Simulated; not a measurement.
Values for one crystal, relaxed and computed with DFT-r²SCAN with PAW potentials; other levels are named.

| Property | Value |
|---|---|
| Volume per atom | 10.33 Å³ |
| Band gap | 2.60 eV (indirect) |
| Hole effective mass, band 1 of 2 at the edge | 3.3 along x, 1.6 along z (mₑ) |
| HSE06 gap on the r²SCAN cell | 3.14 eV |
| Pressure derivative B′ | 3.9 |
| Electron effective mass | 0.28, 0.31, 0.54 mₑ (principal values) |
| Conduction-band minimum | at M (3 equivalent valleys) |

**Question.** Which of these materials gives this?
A) Al2O3, bixbyite
B) SiC, 4H polytype
C) CaO, rock salt
D) MnS, nearly rock salt

**Answer.** B, SiC, 4H polytype

Space group P6_3mc (4H polytype). The r²SCAN relaxation kept the symmetry of its start; phonons on a q-mesh show no instability.

Potentials: the later of the program's two PAW sets.
